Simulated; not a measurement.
Data:

Starting cell, TiS$_{2}$ (CdI2 type):

```
CELL_PARAMETERS angstrom
      6.72118     0.00000     0.00000
     -1.68029     2.91036     0.00000
      0.00000     0.00000     5.52244
ATOMIC_POSITIONS crystal
  Ti 0.00000 0.00000 0.00000
  Ti 0.50000 0.00000 0.00000
  S  0.16667 0.66667 0.25857
  S  0.66667 0.66667 0.25857
  S  0.33333 0.33333 0.74143
  S  0.83333 0.33333 0.74143
```

Scan: atom 4 (S, nearest neighbour Ti at 2.409 Å; its periodic images, 3.4 Å or more away, move with it) is displaced along Cartesian [110], direction (0.707, 0.707, 0.000) in Cartesian axes, by s. The other atoms stay.

These are PBE-D3(BJ) (plane waves to 420 eV, PAW, scalar-relativistic) values and carry that method's errors. k mesh 13×13×7 (Γ-centred), Fermi-Dirac smearing 0.05 eV. Energies are smeared free energies. With partly filled bands, energies and forces of such displacements shift with the k mesh and the smearing. At this level the bands of TiS2 touch or barely overlap. TiS2 is run without spin polarisation. TiS2 was relaxed with its symmetry unable to fall. The zero of ΔE is the undisplaced structure.

The scan covers s from -0.240 to 0.240 Å in 11 points.

Is the energy the same for displacements of ±0.240 Å, and if not, which side lies higher?

Not even: the positive side lies higher at ±0.240 Å. With its periodic images moving along, the atom's site symmetry in this cell is m.

What is the force constant k = d²E/ds² of this move at s = 0?

7.17 eV/Å².

(For displaced atoms, the force is minus the slope of the energy, and its curvature is a force constant, which sets phonon frequencies.)
